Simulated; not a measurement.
VO$_{2}$ (rutile, space group No. 136) under volume change, DFT-PBEsol with PAW potentials, shape and atoms relaxed at each volume.

```json
[
 {"V (Å³/atom)": "8.752", "E − E(relaxed) (meV/atom)": "71.6", "P (GPa)": "28.89"},
 {"V (Å³/atom)": "9.041", "E − E(relaxed) (meV/atom)": "30.1", "P (GPa)": "17.61"},
 {"V (Å³/atom)": "9.329", "E − E(relaxed) (meV/atom)": "7.1", "P (GPa)": "8.14"},
 {"V (Å³/atom)": "9.618", "E − E(relaxed) (meV/atom)": "0.0", "P (GPa)": "0.00"},
 {"V (Å³/atom)": "9.906", "E − E(relaxed) (meV/atom)": "6.3", "P (GPa)": "-6.84"},
 {"V (Å³/atom)": "10.195", "E − E(relaxed) (meV/atom)": "23.9", "P (GPa)": "-12.47"},
 {"V (Å³/atom)": "10.483", "E − E(relaxed) (meV/atom)": "50.5", "P (GPa)": "-16.89"}
]
```

Task: What does a third-order Birch–Murnaghan fit give for V₀, B₀ and B′?

Result: V₀ = 9.62 Å³/atom, B₀ = 244 GPa, B′ = 4.9.

Space group P4_2/mnm (rutile). This is a known high-temperature phase of the composition, computed here at zero pressure and temperature. Symmetry was held in the PBEsol relaxation; whether a distortion lowers the energy is not shown. The final state is ferromagnetic, chosen from 5 collinear starts compared on coarse meshes (ties went to the first, and starts can fall back to one state), not a proven ground state. No Hubbard U is applied.

Potentials: the earlier of the program's two PAW sets. The files were generated under PBE; for other functionals the program regenerates the frozen cores, and for LDA and PBEsol the local potential too.
